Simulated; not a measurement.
Consider the following.

BaTe:
```
BaTe
1.0
    0.00000     3.53156     3.53156
    3.53156     0.00000     3.53156
    3.53156     3.53156     0.00000
Ba Te
1 1
Cartesian
  0.00000   0.00000   0.00000
  3.53156   3.53156   3.53156
```

This is the r²SCAN-relaxed structure.

Question: All from plane-wave PAW r²SCAN, unless another level is named. Predict the static dielectric constant ε0 (ions relaxed, cell fixed).

Answer: 11.5.

Question: Predict the Bader charges.

Answer: Ba +1.43, Te -1.43 e.

Space group Fm-3m (rock salt). The cell was relaxed with r²SCAN under the symmetry of its start; of distortions, only those at the zone centre were tested. Scalar-relativistic: spin–orbit coupling is off unless named, which matters more the heavier the elements.

Potentials: the later of the program's two PAW sets.
